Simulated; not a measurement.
LiHfSe2 (space group P-3m1)

```
CELL_PARAMETERS angstrom
      3.65605     0.00000     0.00000
     -1.82803     3.16623     0.00000
      0.00000     0.00000     6.58829
ATOMIC_POSITIONS crystal
  Li 0.00000 0.00000 0.50000
  Hf 0.00000 0.00000 0.00000
  Se 0.33333 0.66667 0.25109
  Se 0.66667 0.33333 0.74891
```

Equation-of-state scan: isotropic scaling of the cell above, V₀ being its volume. The atoms relax within the cell's symmetry.

All values below come from PBEsol (plane waves to 420 eV, PAW, scalar-relativistic). k mesh 15×15×7 (Γ-centred), Fermi-Dirac smearing 0.05 eV. Energies are smeared free energies. With the shape held, the modulus is that of even scaling; a crystal free to change shape is softer. LiHfSe2 is run without spin polarisation. LiHfSe2 was relaxed with its symmetry unable to fall. Spin-orbit coupling is left out, though Hf is heavy. This structure of LiHfSe2 comes from the Materials Project and wasn't matched to a measured cell, so whether it has been observed is unchecked. The zero of ΔE is the relaxed starting cell. The last digit holds for this mesh only.

```tsv
V (Å³/atom)	ΔE (meV/atom)
16.016	125.0
16.778	64.4
17.541	26.3
18.304	6.1
19.066	0.0
19.829	5.3
20.592	19.6
21.354	41.3
22.117	68.8
```

### Question
What is the fitted pressure derivative B₀′?

### Answer
4.6.

### Question
What bulk modulus at fixed cell shape B₀ follows from a third-order Birch-Murnaghan fit?

### Answer
59.4 GPa. Check by three points about V = 19.066 Å³/atom, step 1.525: d²E/dV² ≈ (26 − 2·0 + 20) meV / 1.525² = 0.0198 eV/Å⁶, and V·d²E/dV² × 160.2 = 60.4 GPa.

(A scan under strain: stresses follow from slopes of the energy per volume, elastic moduli from its curvatures.)
